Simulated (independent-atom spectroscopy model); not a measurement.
**Angle-resolved photoemission from 2.6 nm Zr on MgO**

Calculated: angle-resolved photoelectron peak ratio of a uniform film on a substrate, with effective attenuation lengths from TPP-2M inelastic mean free paths (nominal band gaps) corrected for elastic scattering by the single-scattering albedo, Dirac-Hartree-Slater cross sections, magic-angle geometry in the dipole approximation. Angles are from the surface normal. Film Zr (5.79 g/cm³) on MgO (3.58 g/cm³), photon energy 5414.7 eV, peaks Zr 2p3/2 (film) and Mg 1s (substrate).

Attenuation lengths: 5.04 nm for the film peak in the film, 6.32 nm for the substrate peak in the film and 7.19 nm in the substrate.

The ratio is R = R∞·[1 − exp(−d/(L_f cos θ))]/exp(−d/(L_s cos θ)), with L_f and L_s the first two lengths and R∞ = 2.366 the ratio of the bulk signals, which holds the third.

```
emission angle (°)  film/substrate ratio
                 0                  1.44
                10                  1.46
                20                  1.55
                30                  1.71
                40                  1.98
                45                  2.19
                50                  2.47
                55                  2.87
```
